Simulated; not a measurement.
The relaxed structure here is a generated cell of Mo: the first start was made by placing the elements on the sites of a structure type, and the end was not matched to a known phase here, so it may be hypothetical. Known forms of Mo include space group No. 229.

The end point of a relaxation of Mo. Method: r2SCAN (plane waves to 500 eV, PAW, scalar-relativistic).

```cif
data_Mo3
_chemical_formula_sum 'Mo3'
_space_group_name_H-M_alt 'P 1'
_space_group_IT_number 1
_cell_length_a 4.65823
_cell_length_b 4.65823
_cell_length_c 2.54361
_cell_angle_alpha 90.000
_cell_angle_beta 90.000
_cell_angle_gamma 120.000
loop_
_space_group_symop_operation_xyz
  'x, y, z'
loop_
_atom_site_label
_atom_site_type_symbol
_atom_site_fract_x
_atom_site_fract_y
_atom_site_fract_z
_atom_site_occupancy
Mo1 Mo 0.00000 0.00000 0.00000 1
Mo2 Mo 0.33333 0.66667 0.50000 1
Mo3 Mo 0.66667 0.33333 0.50000 1
```

**Question.** Determine the symmetry and give the standard cell with its independent sites.

**Answer.** Space group P6/mmm (No. 191); a = b = 4.6582 Å, c = 2.5436 Å, α = β = 90.00°, γ = 120.00°

| atom | site | symmetry | x | y | z |
|---|---|---|---|---|---|
| Mo | 1a | 6/mmm | 0.0000 | 0.0000 | 0.0000 |
| Mo | 2d | -6m2 | 0.3333 | 0.6667 | 0.5000 |

**Question.** Give the shortest distances between elements (the closest pairs, up to four, under 3.6 Å).

**Answer.** Mo–Mo 2.54 Å.

```json
{
 "volume_per_atom": "15.93 Å³",
 "density": "10.00 g/cm³",
 "band_gap": "zero (metallic)",
 "Density of states at the Fermi level": "about 1.4 states/eV/atom (0.05 eV Fermi–Dirac broadening, 12×12×18 k-mesh)"
}
```

No spin polarisation in the result.

The run could not lower the symmetry of its start; a shaken copy of this end point relaxes with r2SCAN to Im-3m (No. 229), 0.44 eV/atom lower.
